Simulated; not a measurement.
Q: Each is relaxed and computed with DFT-r²SCAN with PAW potentials. Which is the only metal?
A) CsGeI3, R3m (Cs on 3a, Ge on 3a, I on 9b)
B) BaGaGeH, P3m1 (Ba on 1b, Ga on 1a, Ge on 1c, H on 1a)
C) FeGe, nearly CsCl type
D) AlCuGeSe4, I-4 (Al on 2c, Cu on 2a, Ge on 2b, Se on 8g)

A: C, FeGe, nearly CsCl type. FeGe: metal; BaGaGeH: gap 0.56 eV; CsGeI3: gap 1.10 eV (direct); AlCuGeSe4: gap 1.34 eV (indirect). Spin orders computed, not proven ground states: FeGe, nearly CsCl type antiferromagnetic. Constructed cells (a structure type filled with these elements, in neither database checked): FeGe, nearly CsCl type. Standing as an ambient phase not checked: BaGaGeH, P3m1 (Ba on 1b, Ga on 1a, Ge on 1c, H on 1a); CsGeI3, R3m (Cs on 3a, Ge on 3a, I on 9b); AlCuGeSe4, I-4 (Al on 2c, Cu on 2a, Ge on 2b, Se on 8g). All cells were relaxed under the symmetry of their starts (and spin orders); stability against distortions was not tested throughout. Rows with no word on spin ran without spin polarisation. Spin–orbit coupling is left out wherever it is not named.

Potentials: the later of the program's two PAW sets.
